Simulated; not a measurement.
### Question
Name crystals whose computed values (r²SCAN in a plane-wave PAW code) fall in these windows: Θ_D (K) 460 to 550; B₀ by P(V) fit (GPa) 150 to 180.

### Answer


| crystal | Θ_D (K) | B₀ by P(V) fit (GPa) |
|---|---|---|
| TiCo, CsCl type | 509 | 161 |
| InGaN2, P3m1 (In on 1a, Ga on 1c, N on 1c, N on 1a) | 472 | 159 |
| GaN, Pm-3n (Ga on 6c, N on 6d) | 516 | 156 |
| GdN, rock salt | 463 | 158 |
| BaHfO3, cubic perovskite | 491 | 171 |
Others may fit too.

The 4f shell is in the valence, and the state reached may lie above the lowest one. Spin orders computed, not proven ground states: TiCo, CsCl type ferrimagnetic (the real compound is a paramagnet without magnetic order, so its values here belong to a state that r²SCAN makes magnetic); GdN, rock salt ferromagnetic. Typed or built starts, not in the databases checked: GaN, Pm-3n (Ga on 6c, N on 6d). Not the usual ambient phase: GaN, Pm-3n (Ga on 6c, N on 6d). Standing as an ambient phase not checked: InGaN2, P3m1 (In on 1a, Ga on 1c, N on 1c, N on 1a). All cells were relaxed under the symmetry of their starts (and spin orders); stability against distortions was not tested throughout. Rows with no word on spin ran without spin polarisation. No Hubbard U is applied. Spin–orbit coupling is left out wherever it is not named.

Potentials: the later of the program's two PAW sets.
